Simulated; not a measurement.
All numbers below come from an electronic-structure code, DFT PBE, scalar-relativistic, plane waves, PAW. Settings: cutoff 420 eV, Γ-centred meshes spaced at most about 0.3 Å⁻¹, and about 0.25 Å⁻¹ or finer for metals (2π included), Gaussian smearing. No spin polarisation.

All energies are static (0 K, no zero-point motion).

Task: Which of these relaxed structures of SnGeTe3 is the lowest in energy?
A.

```
CELL_PARAMETERS angstrom
4.19134 0.00000 0.00000
-2.09567 3.62980 0.00000
0.00000 0.00000 10.09620
ATOMIC_POSITIONS crystal
Sn 0.00000 0.00000 0.36857
Ge 0.33333 0.66667 0.98291
Te 0.33333 0.66667 0.54126
Te 0.66667 0.33333 0.18211
Te 0.00000 0.00000 0.83514
```

B.

```
CELL_PARAMETERS angstrom
3.61773 2.08870 7.38800
-3.61773 2.08870 7.38800
0.00000 -4.17739 7.38800
ATOMIC_POSITIONS crystal
Sn 0.33313 0.33313 0.33313
Sn 0.66687 0.66687 0.66687
Ge 0.05575 0.05575 0.05575
Ge 0.94425 0.94425 0.94425
Te 0.09223 0.74627 0.43602
Te 0.43602 0.09223 0.74627
Te 0.90777 0.25373 0.56398
Te 0.56398 0.90777 0.25373
Te 0.74627 0.43602 0.09223
Te 0.25373 0.56398 0.90777
```

C.

```
CELL_PARAMETERS angstrom
3.72461 2.15040 6.82413
-3.72461 2.15040 6.82413
0.00000 -4.30080 6.82413
ATOMIC_POSITIONS crystal
Sn 0.70327 0.70327 0.70327
Sn 0.20327 0.20327 0.20327
Ge 0.51788 0.51788 0.51788
Ge 0.01788 0.01788 0.01788
Te 0.11869 0.78604 0.40512
Te 0.40512 0.11869 0.78604
Te 0.78604 0.40512 0.11869
Te 0.28604 0.61869 0.90512
Te 0.90512 0.28604 0.61869
Te 0.61869 0.90512 0.28604
```

Result: B. The next of these, A, lies 27 meV/atom higher. Forms: B R-3; A P3m1; C R3c. Counting Te atoms around Ge and Sn (those within 1.25 times the shortest such distance or 1.15 times the sum of covalent radii; a plus sign parts nearer from farther groups): B has Sn 6, Ge 3; A has Sn 6, Ge 3+3; C has Sn 6, Ge 6. B holds Ge–Ge pairs (shortest 2.47 Å) (bonds between like non-metal atoms; other contacts aren't counted). All come from invented guesses.

The k mesh leaves some 4 meV/atom of noise in the energy of each metallic cell. No dispersion correction is applied, so the spacing and binding between layers, chains or molecules are poorly described (R-3, P3m1), and this can change margins and order among such cells. Spin–orbit coupling, which can matter for Te, is left out. Cells relaxed within their symmetry can be saddle points. Some structure types and database cells were kept out of the candidates from the start, so a known form may be missing.
